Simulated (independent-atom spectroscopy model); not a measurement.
Simulated ion backscattering from a thin film (Rutherford cross sections with L'Ecuyer screening, mean atomic weights, no energy loss or resonances); ideal resolution, and atoms about as light as the ion give no peak. Conditions: 0.2 MeV ¹H ions, scattering angle 170°.

**Question.** Which composition gives this spectrum?

```
energy (keV)  relative intensity
       188.9                 3.9
       193.4                29.8
       195.6               100.0
```

In this model the signal per atom, relative to the largest, is 0.195 for the peak at 188.9, 0.497 for the peak at 193.4, 1.00 for the peak at 195.6.

A. Hf₅GaSn₃
B. Hf₃GaSn₃
C. Hf₂GaSn₂
D. Hf₁₀Ga₃Sn₅

**Answer.** A. Assignments: 188.9 Ga, 193.4 Sn, 195.6 Hf. Intensity over signal per atom gives Ga 3.9/0.195 ≈ 20, Sn 29.8/0.497 ≈ 60, Hf 100.0/1.00 ≈ 100, in the ratio 1 : 3 : 5.
